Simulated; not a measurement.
**rocksalt-structured ThP: a workflow**

**The experiment.** The Crystallography Open Database holds a cell as deposited of cubic ThP (space group Fm-3m), temperature not stated (1971): a = 5.832 Å, 24.80 Å³/atom.

Method: LDA, scalar-relativistic; no spin polarisation; PAW, 420 eV, Γ-centred 10×10×10 mesh, 0.05 eV Gaussian smearing. The datasets are the program's generated set soft_2.

The start was a prototype's sites filled with these elements; the Crystallography Open Database holds the compound in this structure.

Starting cell, 8 % over the database's volume:

```
Th P
1.0
     0.00000    2.98921    2.98921
     2.98921    0.00000    2.98921
     2.98921    2.98921    0.00000
Th P
1 1
Direct
  0.50000 0.50000 0.50000
  0.00000 0.00000 0.00000
```

The first steps of the search for zero pressure:

| run | level | k-mesh | kind | V (Å³/atom) | P (GPa) | gap on the mesh (eV) |
| --- | --- | --- | --- | --- | --- | --- |
| 1 | LDA | 10×10×10 | fixed cell | 26.71 | -10.4 | metal |
| 2 | LDA | 10×10×10 | fixed cell | 25.37 | -5.9 | metal |

Task: At which volume does LDA reach zero pressure?

Result: 24.07 Å³/atom, about 9.9 % under the start.

The steps that followed:

| run | level | k-mesh | kind | V (Å³/atom) | P (GPa) | E − E(final) (meV/atom) | gap on the mesh (eV) |
| --- | --- | --- | --- | --- | --- | --- | --- |
| 3 | LDA | 10×10×10 | fixed cell | 24.11 | -0.2 | 0.0 | metal |
| 4 | LDA | 10×10×10 | fixed cell | 24.07 | 0.0 | 0.0 | metal |

Cell and atoms are those of this level's equilibrium.

The final structure (symmetry read at 0.01 Å). Symmetry: Fm-3m, No. 225, cubic system. Conventional cell: a = 5.775 Å, b = 5.775 Å, c = 5.775 Å, α = 90.00°, β = 90.00°, γ = 90.00°. Around Th (site symmetry m-3m) lie 6 P at 2.89 Å. P (site symmetry m-3m) has 6 Th at 2.89 Å as nearest neighbours. (Neighbours are counted to 15 % beyond the shortest distance.)

```
atom  site  symmetry       x       y       z
  Th    4b      m-3m  0.5000  0.0000  0.0000
   P    4a      m-3m  0.0000  0.0000  0.0000
```

At the final geometry the gap, band path included, is zero (metallic). Against the elements' standard states, run alike and uncorrected, the formation energy is -1.56 eV/atom. 

**What lies behind the numbers.**

The calculation's cell holds 17 valence electrons, an odd number. Without magnetic order each band takes two, so one stays part-filled and the crystal must be a metal. (Only strong correlation, outside this picture, could make a Mott insulator of it.) A formal count (Th⁴⁺, P³⁻) leaves 1 electron a formula unit beyond the anions' closed shells. It goes into the bands above the anion p states, which fits the metal found.

**Against experiment.** LDA gives 5.775 Å and 24.07 Å³/atom, −2.9 % in volume (−1.0 % in length) from the database's cell. LDA overbinds and usually gives cells that are too small. Spin–orbit coupling, left out, also moves the volume of such heavy elements' compounds.

No spin–orbit coupling, a notable omission for heavy elements. Spin polarisation wasn't tried.

Cost: 5 timed runs behind this (LDA single point; inputs of 2 atoms) took 1.3 to 4.4 s of wall time each (median 1.3 s), on 4 threads of Arm Neoverse N1. Launch command: `dft run input.yaml --threads 4 --pin off --max-ram 4096MiB --backend cpu --events-out ev --progress --plain --runs-dir out`. The hosts were shared, and the program was a development build.
